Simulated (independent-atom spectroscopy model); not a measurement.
# X-ray reflectivity of Ta / Nb₂O₅ / MgO

Simulated: specular X-ray reflectivity by Parratt recursion with Névot-Croce roughness and Henke factors; no beam divergence or background; θ is the grazing angle of incidence, not 2θ. Photon energy 8047.8 eV; layers from the top.

```
layer  density (g/cm³)  thickness (nm)  roughness of its top (nm)
   Ta             14.3            7.13                       0.71
Nb₂O₅             4.12            7.38                       0.32
  MgO             3.58       substrate                       0.14
```

(θ (°), log₁₀ R): (0.100, -0.02), (0.150, -0.03), (0.200, -0.04), (0.250, -0.05), (0.300, -0.09), (0.350, -0.14), (0.400, -0.21), (0.450, -0.32), (0.500, -0.47), (0.550, -0.68), (0.600, -0.96), (0.650, -1.34), (0.700, -1.87), (0.750, -2.73), (0.800, -3.10), (0.850, -2.53), (0.900, -2.31), (0.950, -2.25), (1.000, -2.28), (1.050, -2.37), (1.100, -2.52), (1.150, -2.75), (1.200, -3.07), (1.250, -3.56), (1.300, -4.44), (1.350, -4.51), (1.400, -3.87), (1.450, -3.61), (1.500, -3.51), (1.550, -3.49), (1.600, -3.53), (1.650, -3.62), (1.700, -3.75), (1.750, -3.94), (1.800, -4.18), (1.850, -4.46), (1.900, -4.67), (1.950, -4.68), (2.000, -4.59), (2.050, -4.51), (2.100, -4.48), (2.150, -4.49), (2.200, -4.53), (2.250, -4.59), (2.300, -4.68), (2.350, -4.79), (2.400, -4.90), (2.450, -5.01), (2.500, -5.10), (2.550, -5.16)

The reflectivity stays below one half from 0.45° on. Away from its ends the grid shows 3 minima deeper than 0.02 in log₁₀ R, and log₁₀ R is -5.2 at 2.55°.
